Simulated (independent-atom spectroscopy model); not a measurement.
X-ray reflectivity of WS₂ / MoS₂ / Si

Calculated: specular X-ray reflectivity by Parratt recursion with Névot-Croce roughness and Henke factors; no beam divergence or background; θ is the grazing angle of incidence, not 2θ. Photon energy 6930.3 eV; layers from the top.

```csv
layer,density (g/cm³),thickness (nm),roughness of its top (nm)
WS₂,6.78,34.6,0.75
MoS₂,4.71,6.59,0.68
Si,2.33,substrate,0.96
```

```
θ (°)  log₁₀ R
 0.08    -0.02
 0.11    -0.02
 0.14    -0.03
 0.17    -0.04
  0.2    -0.04
 0.23    -0.05
 0.26    -0.07
 0.29    -0.08
 0.32    -0.10
 0.35    -0.14
 0.38    -0.22
 0.41    -0.50
 0.44    -0.78
 0.47    -1.09
  0.5    -1.26
 0.53    -1.46
 0.56    -1.55
 0.59    -1.70
 0.62    -2.01
 0.65    -1.92
 0.68    -1.91
 0.71    -2.31
 0.74    -2.52
 0.77    -2.19
  0.8    -2.28
 0.83    -2.83
 0.86    -2.85
 0.89    -2.52
 0.92    -2.64
 0.95    -3.15
 0.98    -3.19
 1.01    -2.91
 1.04    -3.00
 1.07    -3.35
  1.1    -3.46
 1.13    -3.33
 1.16    -3.40
 1.19    -3.54
 1.22    -3.60
 1.25    -3.69
```

The reflectivity stays below one half from 0.41° on. Away from its ends the grid shows 5 minima deeper than 0.02 in log₁₀ R, and log₁₀ R is -3.7 at 1.25°.
